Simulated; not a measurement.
Property card for two-dimensional C

C:
```
C
1.0
    6.92531     0.00000     0.00000
   -3.46266     5.99750     0.00000
    0.00000     0.00000    26.00000
C
8
Direct
  0.33333   0.66667   0.50000
  0.66667   0.33333   0.50000
  0.44913   0.55087   0.50000
  0.44913   0.89826   0.50000
  0.10174   0.55087   0.50000
  0.89826   0.44913   0.50000
  0.55087   0.44913   0.50000
  0.55087   0.10174   0.50000
```
The layer is periodic in x and y and isolated along z.

Method: r²SCAN+D4 in a plane-wave PAW code. Lattice and atoms are relaxed at this level; other levels are named.

Structure:

| Item | Result |
|---|---|
| In-plane lattice | a = 6.925 Å |
| Distance between the outermost nuclei | 0.00 Å |

Electronic structure:

| Property | Result |
|---|---|
| Electronic character | no gap, with almost no states at the Fermi level |
| Work function | 5.26 eV |

Space group P6/mmm (α-graphyne-type). The layer was typed in or built on a layer type; whether it exists free-standing was not checked. It is flat by the symmetry kept. Symmetry was held in the r²SCAN+D4 relaxation; its stability against distortions is not shown here.

Potentials: the later of the program's two PAW sets.
